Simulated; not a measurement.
# Li4CrO5 — electric field gradients

The cell is a computed structure from the Materials Project (it need not be an observed phase), atoms as given.

Space group C2/c (No. 15); a = 8.7556, b = 5.8305, c = 7.9161 Å, β = 97.79°.

```csv
site,Wyckoff,site symmetry,x,y,z
Li1,8f,1,0.8011,0.8360,0.3520
Li3,8f,1,0.6068,0.1732,0.4445
Cr,4e,2,0.5000,0.6713,0.2500
O11,8f,1,0.8180,0.1712,0.3406
O13,8f,1,0.5887,0.8209,0.4275
O15,4e,2,0.5000,0.3713,0.2500
```

One atom of each set is listed; the run and its k-mesh use a cell of 20 atoms with edges of 5.26, 5.26, 7.92 Å.

Level of theory: DFT, r2SCAN, plane waves and PAW, scalar-relativistic, 500 eV cutoff, Γ-centred 5×5×3 k-points, Fermi–Dirac smearing 0.02 eV.

V_zz is the principal component of the electric field gradient with the largest magnitude, η = (V_xx − V_yy)/V_zz and C_Q = eQV_zz/h.

Li-6: I = 1, Q = -0.8080 mb; 53Cr: I = 3/2, Q = -150.0 mb; O-17: I = 5/2, Q = -25.58 mb. Quadrupole moments are those of Pyykkö's year-2017 table.

```tsv
site	atoms	first shell	V_zz (10²¹ V/m²)	η	C_Q (MHz)
Li1	4	5 O at 1.96–2.09 Å	0.049	0.64	-0.001
Li3	4	5 O at 1.96–2.12 Å	0.050	0.52	-0.001
Cr	2	5 O at 1.74–1.83 Å	-3.98	0.01	14.4
O11	4	1 Cr at 1.83 Å, 4 Li at 1.96–2.12 Å	2.36	0.10	-1.46
O13	4	1 Cr at 1.74 Å, 4 Li at 2.03–2.10 Å	7.43	0.49	-4.59
O15	2	1 Cr at 1.75 Å, 4 Li at 2.03–2.05 Å	7.66	0.47	-4.74
```

At O11, O13 and O15 V_zz points along its shortest bond, to Cr (within 2°) in each case.

At this cell the r2SCAN pressure is -7 GPa, so with r2SCAN the cell would shrink if it were relaxed. The entry's cell may itself be off. The largest force is 0.9 eV/Å, so the atoms aren't at the calculated equilibrium and relaxing them would move these values. The run isn't spin-polarised; if Cr carries unpaired electrons in the real compound, its values differ.

Hardware: 1 thread of Intel Xeon Platinum 8488C (Sapphire Rapids) (x86_64; 2 cores open to the job, memory cap 2.5 GiB, no GPU), a shared host with a load of 0.2 a core. Wall time 41 s, CPU time 41 s, peak memory 1.1 GiB.
